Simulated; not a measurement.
**Bi₂Se₃: field gradients at two levels of theory**

Cell: a structure deposited in the COD, its atoms then relaxed with PBE in this cell.

```
Bi Se
1.0
     1.96496    1.13447    9.14266
    -1.96496    1.13447    9.14266
     0.00000   -2.26894    9.14266
Bi Se
2 3
Cartesian
  0.0000 0.0000 16.3834
  0.0000 0.0000 11.0446
  0.0000 0.0000 21.8172
  0.0000 0.0000 5.6108
  0.0000 0.0000 0.0000
```

Atom numbers follow the list; atoms alike are taken as one site, whose name carries the number of the first.

First run. Computed with an electronic-structure code: DFT, PBE, plane waves and PAW, scalar-relativistic, 420 eV cutoff, Γ-centred 14×14×14 k-points, Fermi–Dirac smearing 0.05 eV.

| site | atom | V_zz (10²¹ V/m²) | η |
| --- | --- | --- | --- |
| Bi | 1 | 2.53 | 0.00 |
| Se3 | 3 | 4.21 | 0.00 |
| Se5 | 5 | 9.43 | 0.00 |

Second run. The same atoms and settings, except that the functional is PBEsol.

**Question.** What does the second run give?

**Answer.** 

| site | atom | V_zz | η | change of V_zz |
| --- | --- | --- | --- | --- |
| Bi | 1 | 2.54 | 0.00 | +0.01 |
| Se3 | 3 | 4.22 | 0.00 | +0.01 |
| Se5 | 5 | 9.29 | 0.00 | -0.14 |

The largest change of V_zz is on Se5, from 9.43 to 9.29. In per cent, |V_zz| changes by 0 on Bi, -1 to 0 on Se (all sites that start above 2).

The run finds no gap above 0.1 eV (a metal, or nearly one), so the gradients can move by 10 % or more with the k-mesh. Spin–orbit coupling is left out, which by the program's warning shifts gradients at and beside heavy atoms such as Bi by some per cent, and by up to a factor of two. Semilocal functionals make gaps too small and can close them, so the real compound need not be a metal.
For the first run: At this cell the PBE pressure is 12 GPa, so with PBE the cell would grow if it were relaxed. The entry's cell may itself be off.
For the second run: At this cell the PBEsol pressure is 8 GPa, so with PBEsol the cell would grow if it were relaxed.

Of two timed runs behind this (inputs of 5 atoms), the shorter needed 67 s of wall time and the longer 3.6 min, on one thread of Intel Xeon 6975P-C (Granite Rapids). Launch command: `dft run input.yaml --threads 1 --pin off --max-ram 3072MiB --backend cpu --events-out ev --progress --plain --runs-dir out`. The hosts were shared, and the program was a development build.
